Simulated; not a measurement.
Question: Each is relaxed and computed with DFT-r²SCAN with PAW potentials. Which is the only metal?
(A) Ba2YOsO6, I4/mmm (Pearson symbol tI20)
(B) YSi2Ru2, I4/mmm (Y on 2a, Si on 4e, Ru on 4d)
(C) SiO2, P4_2/nmc (Si on 2a, O on 4d)
(D) Cu2SiSe3, Cc (Pearson symbol mS24)

Answer: B, YSi2Ru2, I4/mmm (Y on 2a, Si on 4e, Ru on 4d). YSi2Ru2: metal; Ba2YOsO6: gap 0.72 eV (indirect); SiO2: gap 5.93 eV (indirect); Cu2SiSe3: gap 0.68 eV (direct). Spin orders computed, not proven ground states: Ba2YOsO6, I4/mmm (Pearson symbol tI20) antiferromagnetic. Constructed cells (a structure type filled with these elements, in neither database checked): SiO2, P4_2/nmc (Si on 2a, O on 4d). Not the usual ambient phase: SiO2, P4_2/nmc (Si on 2a, O on 4d). Standing as an ambient phase not checked: YSi2Ru2, I4/mmm (Y on 2a, Si on 4e, Ru on 4d); Ba2YOsO6, I4/mmm (Pearson symbol tI20); Cu2SiSe3, Cc (Pearson symbol mS24). Perhaps ordered models of mixed-site phases: Cu2SiSe3, Cc (Pearson symbol mS24). All cells were relaxed under the symmetry of their starts (and spin orders); stability against distortions was not tested throughout. Rows with no word on spin ran without spin polarisation. Scalar-relativistic: spin–orbit coupling is off unless named, which matters more the heavier the elements.

Potentials: the later of the program's two PAW sets.
